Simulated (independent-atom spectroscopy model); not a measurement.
## Ba₂LaCl₇: ion backscattering

Material: Ba₂LaCl₇, density 3.852 g/cm³ (from a DFT-relaxed cell). Calculated for a thin film: kinematic factor at the mean atomic weight, Rutherford cross section in the laboratory frame with L'Ecuyer screening, area = atoms × cross section. Energy loss, isotope splitting and nuclear resonances are left out, resolution is ideal, and atoms about as light as the ion give no peak.

Conditions: 2.3 MeV ⁴He ions, scattering angle 165°.

```
energy (keV)  assignment  relative intensity  kinematic factor  cross section (b/sr)
        1473          Cl                31.7            0.6403                 0.285
        2051          Ba               100.0            0.8917                  3.15
        2054          La                51.8            0.8929                  3.26
```
